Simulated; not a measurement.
A starting guess for Re:

```
CELL_PARAMETERS angstrom
      2.76000     0.00000     0.00000
     -1.38000     2.39023     0.00000
      0.00000     0.00000     4.45740
ATOMIC_POSITIONS crystal
  Re 0.33333 0.66667 0.75000
  Re 0.66667 0.33333 0.25000
```

What pressure does plane-wave PAW PBEsol find here?

-3.8 GPa.

Cell and atoms are relaxed under the start's symmetry. What changes?

The volume shrinks by 1.0 % and the energy changes by -2 meV/atom; space group P6_3/mmc. Structure at the end of this first relaxation, on a 14×14×8 k-mesh:
```
CELL_PARAMETERS angstrom
      2.74940     0.00000     0.00000
     -1.37470     2.38105     0.00000
      0.00000     0.00000     4.44748
ATOMIC_POSITIONS crystal
  Re 0.33333 0.66667 0.75000
  Re 0.66667 0.33333 0.25000
```

The cell was relaxed with PBEsol under the symmetry of its start. No spin polarisation was allowed. Spin–orbit coupling is left out wherever it is not named.

Potentials: the later of the program's two PAW sets.
